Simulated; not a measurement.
Unnamed-code input:

Unnamed-code input:
```yaml
crystal:
  lattice:
    - [5.6635796001, 0.0, 0.0]
    - [0.0, 8.0300702075, 0.0]
    - [0.0, 0.0, 5.6634526916]
  atoms:
    - { symbol: Sr, position: [0.9854558438, 0.75, 0.0006761893] }
    - { symbol: Sr, position: [0.0145441562, 0.25, 0.9993238107] }
    - { symbol: Sr, position: [0.5145441562, 0.25, 0.5006761893] }
    - { symbol: Sr, position: [0.4854558438, 0.75, 0.4993238107] }
    - { symbol: Nb, position: [0.0, 0.5, 0.5] }
    - { symbol: Nb, position: [0.5, 0.5, 0.0] }
    - { symbol: Nb, position: [0.5, 0.0, 0.0] }
    - { symbol: Nb, position: [0.0, 0.0, 0.5] }
    - { symbol: O, position: [0.2772162321, 0.4826296721, 0.7227004387] }
    - { symbol: O, position: [0.7227837679, 0.5173703279, 0.2772995613] }
    - { symbol: O, position: [0.2227837679, 0.5173703279, 0.2227004387] }
    - { symbol: O, position: [0.7772162321, 0.4826296721, 0.7772995613] }
    - { symbol: O, position: [0.7772162321, 0.0173703279, 0.7772995613] }
    - { symbol: O, position: [0.2227837679, 0.9826296721, 0.2227004387] }
    - { symbol: O, position: [0.7227837679, 0.9826296721, 0.2772995613] }
    - { symbol: O, position: [0.2772162321, 0.0173703279, 0.7227004387] }
    - { symbol: O, position: [0.495817367, 0.25, 0.0340791723] }
    - { symbol: O, position: [0.504182633, 0.75, 0.9659208277] }
    - { symbol: O, position: [0.004182633, 0.75, 0.5340791723] }
    - { symbol: O, position: [0.995817367, 0.25, 0.4659208277] }
kpoints:
  mp_grid: { grid: [7, 5, 7] }
basis: { xc_grid: 2 }
hamiltonian:
  xc: pbesol
  pseudopotentials: { kind: paw }
scf:
  occupations: { method: gaussian, width: 0.05 }
relax:
  f_tol: 0.002
  max_steps: 60
  cell: { stress_tol: 0.015 }
output: { eigenvalues: true }
```

Output (shortened):

```
Relaxation: its limit of steps is 60 (relax.max_steps)
Pseudopotentials: kind: paw
Pseudopotential: Sr, paw, valence charge 10
Pseudopotential: Nb, paw, valence charge 13
Pseudopotential: O, paw, valence charge 6
Functional definition: PBEsol
Crystal: 20 atoms, lattice volume = 257.568 Å³
Basis set: ecut = 420 eV, 5063 PW (Γ), exchange–correlation on 80×108×80 points (8 copies of the dense FFT grid, shifted against one another)
Bands: 102, of which v1, the nominal top of the filled ones, is band 82 counted from 1 (81 counted from 0)
Symmetry: 8 space group operations
Space group: Pnma (ITA 62), of the structure as read, at distance tolerance 6.4e-5 Å
k-points: 48 of 245
PAW frozen core: Sr, regenerated for the run's functional, and the local potential with it
PAW frozen core: Nb, regenerated for the run's functional, and the local potential with it
PAW frozen core: O, regenerated for the run's functional, and the local potential with it
Initial wavefunctions: pseudopotential atomic-orbital guess
Eigensolver: davidson
Functional: x = pbesol(κ = 0.804, μ = 0.12345679012345678), c = pbesol(β = 0.046)
all-band conjugate gradients solve this SCF's bands
SCF 1 converged in 8 iterations: F = -38708.703833 eV  dr2 = 9.65e-9
relax step   1: F+E_penalty+E_count = -38708.70383324 eV  Δ(F+E_penalty+E_count) = +0.000e0 eV  max|allowed force component| = 1.323e-2 eV/Å  Δτ_max = 0.0000 Å  P = -0.005 GPa  Ω = 257.568 Å³  (8 SCF iters, dr2 threshold 1.00e-7 eV, accepted)
density extrapolation: transplant  |δρ|_rms = 4.576e-2 e/Å³  SAD shift = 2.323e-3 e/Å³
Crystal: 20 atoms, lattice volume = 257.539 Å³
Basis set: ecut = 420 eV, 5039 PW (Γ), exchange–correlation on 80×108×80 points (8 copies of the dense FFT grid, shifted against one another)
Initial density: handed on by an earlier stage of this run
Initial wavefunctions: those handed on with the density
SCF 2 converged in 6 iterations: F = -38708.704801 eV  dr2 = 1.00e-8
relax step   2: F+E_penalty+E_count = -38708.70480085 eV  Δ(F+E_penalty+E_count) = -9.676e-4 eV  max|allowed force component| = 7.048e-3 eV/Å  Δτ_max = 0.0022 Å  P = +0.008 GPa  Ω = 257.539 Å³  energy of the carried Pulay correction = +1.059e-4 eV  (6 SCF …
density extrapolation: transplant  |δρ|_rms = 4.577e-2 e/Å³  SAD shift = 2.999e-3 e/Å³
Crystal: 20 atoms, lattice volume = 257.549 Å³
Basis set: ecut = 420 eV, 5023 PW (Γ), exchange–correlation on 80×108×80 points (8 copies of the dense FFT grid, shifted against one another)
SCF 3 converged in 6 iterations: F = -38708.704882 eV  dr2 = 3.83e-9
relax step   3: F+E_penalty+E_count = -38708.70488200 eV  Δ(F+E_penalty+E_count) = -8.115e-5 eV  max|allowed force component| = 8.167e-3 eV/Å  Δτ_max = 0.0016 Å  P = -0.010 GPa  Ω = 257.549 Å³  energy of the carried Pulay correction = +6.869e-5 eV  (6 SCF …
density extrapolation: transplant  |δρ|_rms = 4.577e-2 e/Å³  SAD shift = 1.725e-2 e/Å³
Crystal: 20 atoms, lattice volume = 257.483 Å³
SCF 4 converged in 7 iterations: F = -38708.705186 eV  dr2 = 2.88e-9
relax step   4: F+E_penalty+E_count = -38708.70518578 eV  Δ(F+E_penalty+E_count) = -3.038e-4 eV  max|allowed force component| = 6.044e-3 eV/Å  Δτ_max = 0.0113 Å  P = -0.011 GPa  Ω = 257.483 Å³  energy of the carried Pulay correction = +3.059e-4 eV  (7 SCF …
density extrapolation: transplant  |δρ|_rms = 4.577e-2 e/Å³  SAD shift = 4.678e-3 e/Å³
Crystal: 20 atoms, lattice volume = 257.504 Å³
SCF 5 converged in 6 iterations: F = -38708.705188 eV  dr2 = 7.67e-9
relax step   5: F+E_penalty+E_count = -38708.70518767 eV  Δ(F+E_penalty+E_count) = -1.887e-6 eV  max|allowed force component| = 2.662e-4 eV/Å  Δτ_max = 0.0028 Å  P = +0.000 GPa  Ω = 257.504 Å³  energy of the carried Pulay correction = +2.299e-4 eV  (6 SCF …
Crystal: 20 atoms, lattice volume = 257.504 Å³
Initial wavefunctions: pseudopotential atomic-orbital guess (no wavefunctions were taken with the density)
SCF 6 converged in 10 iterations: F = -38708.705121 eV  dr2 = 1.81e-15
relax step   6: F+E_penalty+E_count = -38708.70512051 eV  Δ(F+E_penalty+E_count) = +6.715e-5 eV  max|allowed force component| = 2.646e-4 eV/Å  Δτ_max = 0.0000 Å  P = -0.001 GPa  Ω = 257.504 Å³  stress off target by 1.57e-2 GPa  SCF on the basis re-selected at …
density extrapolation: transplant  |δρ|_rms = 4.577e-2 e/Å³  SAD shift = 6.593e-4 e/Å³
Crystal: 20 atoms, lattice volume = 257.502 Å³
SCF 7 converged in 6 iterations: F = -38708.705130 eV  dr2 = 1.94e-10
relax step   7: F+E_penalty+E_count = -38708.70512957 eV  Δ(F+E_penalty+E_count) = -9.061e-6 eV  max|allowed force component| = 3.891e-5 eV/Å  Δτ_max = 0.0004 Å  P =  0.000 GPa  Ω = 257.502 Å³  energy of the carried Pulay correction = +7.374e-6 eV  (6 SCF …
Crystal: 20 atoms, lattice volume = 257.502 Å³
SCF 8 converged in 13 iterations: F = -38708.705134 eV  dr2 = 3.52e-16
relax step   8: F+E_penalty+E_count = -38708.70513443 eV  Δ(F+E_penalty+E_count) = -4.858e-6 eV  max|allowed force component| = 3.720e-5 eV/Å  Δτ_max = 0.0000 Å  P =  0.000 GPa  Ω = 257.502 Å³  stress off target by 7.83e-4 GPa  SCF on the basis re-selected at …
SCF converged after 13 iterations
Stability not checked: this state was not tested for a lower state beside it, because too few of the mixer's solves of this state at the end of the SCF gave a …
Free energy (F): -38708.705134 eV
Harris-Foulkes:  -38708.705134 eV  (|F-HF|=7.28e-12)
Internal energy: -38708.694288 eV  (E = F + TS)
E sigma→0 (E₀):  -38708.699711 eV
Entropy (-TS):   -0.010846 eV (-0.542 meV/atom)
Fermi energy:    13.637970 eV
--- Per-component energies (eV) ---
  E_band       = -626.369287
  E_kinetic    = 4672.664860
  E_local      = -9588.691059  (includes V_loc(G=0)·N_el)
  E_nonlocal   = 1865.135845
  E_hartree    = 3040.251727
  E_xc         = -2268.794584
  E_vxc        = -2631.454043  (∫ρ·V_xc dr)
  E_paw        = -24472.812024  (= ΣΔE_a)
  E_vpaw       = -1024.557715  (= ΣTr[D̂ρ^β])
  E_aug_tail   = 0.029372  (compensation charges beyond the density's cutoff)
  E_ewald      = -11958.194107
  E_core_change = 1.715680  (= ΣΔE_core)
  E_smearing   = -0.010846  (= −TS)
  E_closure    = 0.000000  (closes the sum)
  Σ components = -38708.705134   (vs F -38708.705134, Δ=0.00e0)
--- Forces (eV/Å), atoms counted from 1 ---
  atom   1  Sr    -0.00001294     0.00000000    -0.00000040
  atom   2  Sr     0.00001294     0.00000000     0.00000040
  atom   3  Sr     0.00001294     0.00000000    -0.00000040
  atom   4  Sr    -0.00001294     0.00000000     0.00000040
  atom   5  Nb     0.00000000     0.00000000     0.00000000
  atom   6  Nb     0.00000000     0.00000000     0.00000000
  atom   7  Nb     0.00000000     0.00000000     0.00000000
  atom   8  Nb     0.00000000     0.00000000     0.00000000
  atom   9  O      0.00001320     0.00003720    -0.00002338
  atom  10  O     -0.00001320    -0.00003720     0.00002338
  atom  11  O     -0.00001320    -0.00003720    -0.00002338
  atom  12  O      0.00001320     0.00003720     0.00002338
  atom  13  O      0.00001320    -0.00003720     0.00002338
  atom  14  O     -0.00001320     0.00003720    -0.00002338
  atom  15  O     -0.00001320     0.00003720     0.00002338
  atom  16  O      0.00001320    -0.00003720    -0.00002338
  atom  17  O      0.00000249     0.00000000    -0.00003551
  atom  18  O     -0.00000249     0.00000000     0.00003551
  atom  19  O     -0.00000249     0.00000000    -0.00003551
  atom  20  O      0.00000249     0.00000000     0.00003551
  max |Σ_I F_I| component: 6.51e-19 eV/Å
--- Stress (GPa, compression-positive) ---
       -0.000433       0.000000       0.000000
        0.000000       0.000783       0.000000
        0.000000       0.000000      -0.000618
  P = ⅓ Tr σ = -0.0001 GPa (-0.001 kbar)
  The stress holds the Pulay correction. Without it, at fixed plane waves, as pw.x and ABINIT print it: P = -0.5786 GPa
  The stress includes an estimate of the error left by incomplete SCF convergence (largest component  0.0000 GPa; it does not cover the PAW one-centre terms).
--- Band table (eV; the first three rows and the last of 48) ---
  k-point 0: bands = ["-42.9164", "-42.9141", "-42.9113", "-42.9090", "-22.3887", "-22.3778", "-22.3568", "-22.3430", "-19.3281", "-19.3220", "-19.3205", "-19.3144", "-19.3004", "-19.2964", "-19.1679", "-19.1621", "-19.1621", "-19.1577", "-19.1495", …
  k-point 1: bands = ["-42.9161", "-42.9138", "-42.9115", "-42.9093", "-22.3875", "-22.3758", "-22.3588", "-22.3445", "-19.3196", "-19.3144", "-19.3131", "-19.3068", "-19.3008", "-19.2970", "-19.1752", "-19.1705", "-19.1702", "-19.1650", "-19.1496", …
  k-point 2: bands = ["-42.9154", "-42.9131", "-42.9122", "-42.9100", "-22.3840", "-22.3704", "-22.3641", "-22.3487", "-19.3017", "-19.2996", "-19.2957", "-19.2923", "-19.2918", "-19.2853", "-19.1960", "-19.1936", "-19.1927", "-19.1870", "-19.1483", …
  k-point 47: bands = ["-42.9132", "-42.9129", "-42.9124", "-42.9122", "-22.3711", "-22.3695", "-22.3651", "-22.3634", "-19.3239", "-19.3228", "-19.3163", "-19.3152", "-19.2501", "-19.2498", "-19.2011", "-19.2007", "-19.1654", "-19.1636", "-19.1573", …
  band table: 102 of 102 bands, residual norms ≤ 1.0e-3 eV
--- Relaxed structure (6 steps of the walk, 6 accepted, 2 SCFs on fresh bases) ---
  F+E_penalty+E_count = -38708.70513443 eV   max|allowed force component| = 3.720e-5 eV/Å   (the final SCF, on the basis selected at the relaxed cell)
to start a new deck from the relaxed geometry:
  cell:  # Å, volume = 257.5022 Å³
    - [5.6558858276908515, 0.0, 7.864903297069724e-19]
    - [0.0, 8.048145825584651, 0.0]
    - [7.864727061693765e-19, 0.0, 5.656978458862677]
  atoms:
    - { symbol: Sr, position: [0.9853046609448497, 0.7499999999999999, 0.00022247573061628085] }
    - { symbol: Sr, position: [0.0146953390551501, 0.25, 0.9997775242693839] }
    - { symbol: Sr, position: [0.5146953390551501, 0.25, 0.5002224757306163] }
    - { symbol: Sr, position: [0.4853046609448499, 0.7499999999999999, 0.49977752426938377] }
    - { symbol: Nb, position: [0.0, 0.5, 0.5] }
    - { symbol: Nb, position: [0.5, 0.5, 0.0] }
    - { symbol: Nb, position: [0.5, 0.0, 0.0] }
    - { symbol: Nb, position: [0.0, 0.0, 0.5] }
    - { symbol: O, position: [0.2785297109848449, 0.48332243489617266, 0.7213791950767819] }
    - { symbol: O, position: [0.7214702890151552, 0.5166775651038272, 0.2786208049232183] }
    - { symbol: O, position: [0.2214702890151551, 0.5166775651038272, 0.22137919507678175] }
    - { symbol: O, position: [0.7785297109848447, 0.48332243489617266, 0.7786208049232182] }
    - { symbol: O, position: [0.7785297109848447, 0.01667756510382727, 0.7786208049232182] }
    - { symbol: O, position: [0.2214702890151551, 0.9833224348961727, 0.22137919507678175] }
    - { symbol: O, position: [0.7214702890151552, 0.9833224348961727, 0.2786208049232183] }
    - { symbol: O, position: [0.2785297109848449, 0.01667756510382727, 0.7213791950767819] }
    - { symbol: O, position: [0.4957116575359647, 0.25, 0.033161652475908] }
    - { symbol: O, position: [0.5042883424640353, 0.7499999999999999, 0.966838347524092] }
    - { symbol: O, position: [0.004288342464035331, 0.7499999999999999, 0.533161652475908] }
    - { symbol: O, position: [0.9957116575359648, 0.25, 0.46683834752409203] }
```

Cost: about 10 core-minutes (a rough figure) on shared cores.

The workflow started from a Materials Project entry (that database holds measured and hypothetical structures alike); the Crystallography Open Database files this formula in space group No. 62, but the cells were not matched. Whether it is the stable phase at ambient conditions was not checked. Symmetry was held in the PBEsol relaxation; whether a distortion lowers the energy is not shown. No spin polarisation was allowed. Scalar-relativistic: spin–orbit coupling is off unless named, which matters more the heavier the elements.

Potentials: the later of the program's two PAW sets.

The unnamed code is a plane-wave DFT program.
